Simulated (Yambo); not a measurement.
# Optical response of SiO₂

```
SiO2
1.0
    2.52239    -4.33352     0.00000
    2.52239     4.33352     0.00000
   -0.23902     0.00000     8.31662
O Si
8 4
Direct
  0.44556   0.78956   0.02452
  0.78956   0.44556   0.52452
  0.58511   0.68571   0.31444
  0.68571   0.58511   0.81444
  0.44001   0.11363   0.27499
  0.11363   0.44001   0.77499
  0.54025   0.01095   0.73455
  0.01095   0.54025   0.23455
  0.77937   0.36993   0.71172
  0.36993   0.77937   0.21172
  0.44621   0.70809   0.83748
  0.70809   0.44621   0.33748
```

Yambo, RPA with local fields on PBEsol bands shifted by a G0W0 scissor of 2.87 eV; 4×4×2 mesh, 138 bands, 3 Ry local-field block, 0.2 eV broadening; field along x.

```json
[
 {"E (eV)": "0.0", "Im ε": "0.00", "Re ε": "1.94", "Im ε, independent particles": "0.00"},
 {"E (eV)": "0.6", "Im ε": "0.00", "Re ε": "1.95", "Im ε, independent particles": "0.00"},
 {"E (eV)": "1.2", "Im ε": "0.00", "Re ε": "1.95", "Im ε, independent particles": "0.00"},
 {"E (eV)": "1.9", "Im ε": "0.00", "Re ε": "1.96", "Im ε, independent particles": "0.00"},
 {"E (eV)": "2.5", "Im ε": "0.00", "Re ε": "1.97", "Im ε, independent particles": "0.00"},
 {"E (eV)": "3.1", "Im ε": "0.01", "Re ε": "1.98", "Im ε, independent particles": "0.01"},
 {"E (eV)": "3.8", "Im ε": "0.01", "Re ε": "2.00", "Im ε, independent particles": "0.01"},
 {"E (eV)": "4.4", "Im ε": "0.01", "Re ε": "2.02", "Im ε, independent particles": "0.01"},
 {"E (eV)": "5.0", "Im ε": "0.01", "Re ε": "2.05", "Im ε, independent particles": "0.01"},
 {"E (eV)": "5.6", "Im ε": "0.01", "Re ε": "2.08", "Im ε, independent particles": "0.01"},
 {"E (eV)": "6.2", "Im ε": "0.01", "Re ε": "2.12", "Im ε, independent particles": "0.02"},
 {"E (eV)": "6.9", "Im ε": "0.02", "Re ε": "2.17", "Im ε, independent particles": "0.02"},
 {"E (eV)": "7.5", "Im ε": "0.02", "Re ε": "2.24", "Im ε, independent particles": "0.03"},
 {"E (eV)": "8.1", "Im ε": "0.03", "Re ε": "2.32", "Im ε, independent particles": "0.03"},
 {"E (eV)": "8.8", "Im ε": "0.04", "Re ε": "2.43", "Im ε, independent particles": "0.05"},
 {"E (eV)": "9.4", "Im ε": "0.07", "Re ε": "2.58", "Im ε, independent particles": "0.08"},
 {"E (eV)": "10.0", "Im ε": "0.16", "Re ε": "2.80", "Im ε, independent particles": "0.18"},
 {"E (eV)": "10.6", "Im ε": "0.31", "Re ε": "3.00", "Im ε, independent particles": "0.34"},
 {"E (eV)": "11.2", "Im ε": "0.80", "Re ε": "3.34", "Im ε, independent particles": "0.88"},
 {"E (eV)": "11.9", "Im ε": "1.67", "Re ε": "3.30", "Im ε, independent particles": "1.83"},
 {"E (eV)": "12.5", "Im ε": "1.98", "Re ε": "2.89", "Im ε, independent particles": "2.27"},
 {"E (eV)": "13.1", "Im ε": "2.24", "Re ε": "2.26", "Im ε, independent particles": "2.56"},
 {"E (eV)": "13.8", "Im ε": "1.97", "Re ε": "1.67", "Im ε, independent particles": "2.30"},
 {"E (eV)": "14.4", "Im ε": "1.82", "Re ε": "1.70", "Im ε, independent particles": "2.39"},
 {"E (eV)": "15.0", "Im ε": "1.70", "Re ε": "1.27", "Im ε, independent particles": "2.02"},
 {"E (eV)": "15.6", "Im ε": "1.50", "Re ε": "1.31", "Im ε, independent particles": "1.68"},
 {"E (eV)": "16.2", "Im ε": "1.51", "Re ε": "1.34", "Im ε, independent particles": "1.65"},
 {"E (eV)": "16.9", "Im ε": "1.45", "Re ε": "1.33", "Im ε, independent particles": "1.71"},
 {"E (eV)": "17.5", "Im ε": "1.56", "Re ε": "1.23", "Im ε, independent particles": "1.97"},
 {"E (eV)": "18.1", "Im ε": "1.61", "Re ε": "1.08", "Im ε, independent particles": "1.98"},
 {"E (eV)": "18.8", "Im ε": "1.41", "Re ε": "1.00", "Im ε, independent particles": "1.82"},
 {"E (eV)": "19.4", "Im ε": "1.44", "Re ε": "1.00", "Im ε, independent particles": "1.85"},
 {"E (eV)": "20.0", "Im ε": "1.51", "Re ε": "0.65", "Im ε, independent particles": "1.76"}
]
```

Peak heights and small wiggles depend on the k mesh. Convergence of the RPA response with its 4×4×2 mesh was not tested. The scissor comes from a G0W0 run whose convergence isn't established. No excitonic effects at this level.

Geometry of the Materials Project entry, not relaxed at this level.

This is not the ordinary phase of the substance.
